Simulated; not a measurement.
TaN (rock salt, Fm-3m), PBEsol (plane waves, PAW), all energies at zero smearing, with the estimated change up to a 700 eV cutoff added, with one set of potentials and settings (totals compare only within such a set). Cell of 2 atoms (1 Ta, 1 N): -10187.983 eV.

```csv
element,reference phase,E (eV/atom)
Ta,"Im-3m, 1 atoms in the cell",-9807.4091
N,"Pa-3, 8 atoms in the cell",-378.4910
```

Formation energy per atom, worked out: (-10187.983 − 1×(-9807.4091) − 1×(-378.4910))/2 = -1.041 eV/atom (-100 kJ per mol of atoms), at 0 K, without zero-point energy or fitted corrections.

The cell was relaxed with PBEsol under the symmetry of its start; of distortions, only those at the zone centre were tested. The run is not spin-polarised. The references are the lowest solids computed at this level, not always the standard phases (solids in place of the gases). Spin–orbit coupling is left out wherever it is not named.

Potentials: the earlier of the program's two PAW sets. The files were generated under PBE; for other functionals the program regenerates the frozen cores, and for LDA and PBEsol the local potential too.
